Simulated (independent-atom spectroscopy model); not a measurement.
Photoelectron survey of Er₂Al

Material: Er₂Al, density 7.903 g/cm³ (from a DFT-relaxed cell). Simulated without chemical shifts from Dirac-Slater cross sections, dipole angular factors and TPP-2M paths; analyser transmission is flat. The TPP-2M gap parameter is set to 0, which shortens the paths if the solid is an insulator. Listed are full shells bound by more than 14 eV, with kinetic energy above 150 eV and area above 1 % of the strongest (a doublet is listed only if both partners pass the cuts on binding and kinetic energy, and then whole if its stronger partner passes 1 %); Auger lines and the 2s levels of N, O and F are left out, and shallow levels are bands in real solids.

Input settings:

```yaml
task: "xps"
elements: ["Er", "Al"]
counts: [2, 1]
density: 7.903   # g/cm^3
photon_energy: 1486.7   # eV
source_analyser_angle: 60   # deg
valence_electrons: 21
tpp_gap_parameter: 0.0   # eV
```

Conditions: photon energy 1486.7 eV, 60° between source and analyser.

| binding energy (eV) | assignment | relative intensity |
| --- | --- | --- |
| 24.7 | Er 5p3/2 | 5.0 |
| 31.4 | Er 5p1/2 | 2.4 |
| 50.6 | Er 5s | 2.6 |
| 72.6 | Al 2p | 2.2 |
| 117.8 | Al 2s | 3.2 |
| 167.6 | Er 4d | 100.0 |
| 320.2 | Er 4p3/2 | 32.8 |
| 366.2 | Er 4p1/2 | 14.2 |
| 449.8 | Er 4s | 11.6 |

Q: How do the shares of the listed intensity compare with the atomic fractions?

A: Er: 96.9 % of the intensity, 66.7 % of the atoms; Al: 3.1 % of the intensity, 33.3 % of the atoms. Subshell cross sections and mean free paths differ from peak to peak.
